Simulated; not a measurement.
ZrN₄Si₂:
```yaml
crystal:
  lattice:
    - [3.03590, 0.00000, 0.00000]
    - [-1.51795, 2.62917, 0.00000]
    - [0.00000, 0.00000, 40.00000]
  atoms:
    - { symbol: N, position: [0.33333, 0.66667, 0.41407] }
    - { symbol: Si, position: [0.66667, 0.33333, 0.42568] }
    - { symbol: N, position: [0.66667, 0.33333, 0.46911] }
    - { symbol: Zr, position: [0.00000, 0.00000, 0.50000] }
    - { symbol: N, position: [0.33333, 0.66667, 0.53089] }
    - { symbol: Si, position: [0.33333, 0.66667, 0.57432] }
    - { symbol: N, position: [0.66667, 0.33333, 0.58593] }
```
Free-standing layer in the xy plane with vacuum along z and no interaction between images.

Relaxed with r²SCAN+D4. Independent particles, no excitons; A = (ω/c) L ε₂ for a thin sheet at normal incidence, 0.1 eV broadening.

Problem. Tabulate the absorbance from r²SCAN+D4 in a plane-wave PAW code.

Solution. 

```tsv
E (eV)	A xx (%)
0.2	0.0
0.4	0.0
0.6	0.0
0.8	0.0
1.0	0.0
1.2	0.0
1.4	0.0
1.6	0.0
1.8	3.1
2.0	4.7
2.2	4.1
2.4	3.7
2.6	3.5
2.8	3.5
3.0	3.6
3.2	3.9
3.4	4.6
3.6	4.8
3.8	3.5
4.0	5.9
4.2	4.1
4.4	3.6
4.6	3.4
4.8	3.4
5.0	4.5
5.2	5.8
5.4	5.7
5.6	12.1
5.8	12.9
6.0	13.7
6.2	16.0
6.4	15.7
6.6	11.3
6.8	11.0
7.0	11.0
7.2	12.1
7.4	14.7
7.6	16.3
7.8	16.6
8.0	16.6
```

Space group P-3m1 (MA2Z4 (octahedral core, outer Z over the far inner Z)-type). The layer was typed in or built on a layer type; whether it exists free-standing was not checked. The cell was relaxed with r²SCAN+D4 under the symmetry of its start; its stability against distortions is not shown here. No spin polarisation was allowed.

Potentials: the later of the program's two PAW sets.
